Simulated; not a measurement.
SiC (zinc blende, F-43m) at seven volumes, LDA (plane waves, PAW), scaled uniformly. One row is withheld.

| V (Å³/atom) | P (GPa) |
|---|---|
| 9.228 | 26.00 |
| 9.532 | ? |
| 9.837 | 7.44 |
| 10.141 | 0.01 |
| 10.445 | -6.41 |
| 10.749 | -11.95 |
| 11.054 | -16.74 |

Q: Fit the shown pressures and predict the withheld one.

A: P = (3/2)B₀(x^(7/2) − x^(5/2))[1 + (3/4)(B′ − 4)(x − 1)] with x = (V₀/V)^(2/3). Least squares on the six rows gives V₀ = 10.141 Å³/atom, B₀ = 230 GPa, B′ = 3.86. At V = 9.532, x = 1.0422 and P = 16.05 GPa. The run itself gave 16.04 GPa.

The cell was relaxed with LDA under the symmetry of its start; phonons on a q-mesh show no instability.

Potentials: the earlier of the program's two PAW sets. The files were generated under PBE; for other functionals the program regenerates the frozen cores, and for LDA and PBEsol the local potential too.
